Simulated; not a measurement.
The relaxed structure here is a generated cell of Ta: the first start was made by a random draw of sites in a space group, and the end was not matched to a known phase here, so it may be hypothetical. Known forms of Ta include space group No. 229.

A relaxed structure of Ta. Space group P4/mmm (No. 123). Method: r2SCAN (plane waves to 500 eV, PAW, scalar-relativistic).

Space group P4/mmm (No. 123); a = b = 3.6958 Å, c = 6.8630 Å, α = β = γ = 90.00°

```json
[
 {"atom": "Ta", "site": "2f", "symmetry": "mmm.", "x": "0.0000", "y": "0.5000", "z": "0.0000"},
 {"atom": "Ta", "site": "2g", "symmetry": "4mm", "x": "0.0000", "y": "0.0000", "z": "0.3188"}
]
```

```yaml
volume_per_atom: 23.43 Å³
band_gap: zero (metallic)
Density of states at the Fermi level: about 1.0 states/eV/atom (0.05 eV Fermi–Dirac broadening, 13×13×7 k-mesh)
shortest_distances: Ta–Ta 2.49 Å
k-mesh: 13×13×7
```

Band energies at high-symmetry points (eV from the Fermi level; labels of this space group; no spin-orbit coupling), from −5 eV up to 1.9 eV:

```json
[
 {"point": "Γ", "energies": "-4.95 -3.99 -3.08 -2.68 -2.11 -1.91 -1.91 -0.42 -0.42 -0.01 0.04 1.24"},
 {"point": "X", "energies": "-3.43 -2.61 -2.02 -1.89 -1.69 -0.81 -0.73 -0.37 -0.15 0.12 0.45 0.96 1.85"},
 {"point": "M", "energies": "-3.72 -3.72 -3.46 -3.11 -2.63 -1.51 -1.14 -1.14 0.02 0.02 1.22 1.22"},
 {"point": "Z", "energies": "-4.86 -4.70 -3.07 -3.04 -2.53 -2.53 -1.36 -1.24 -1.18"},
 {"point": "R", "energies": "-3.86 -3.85 -3.18 -2.23 -1.86 -1.77 -1.52 -1.41 -0.64 0.05 0.27 0.39 1.21"},
 {"point": "A", "energies": "-4.53 -3.40 -3.40 -3.37 -1.51 -1.51 -0.58 -0.57 -0.57 0.06 1.09 1.19"}
]
```

No spin polarisation in the result.

The run could not lose the symmetry of its start: the end is stationary, and may be a saddle point rather than a minimum.
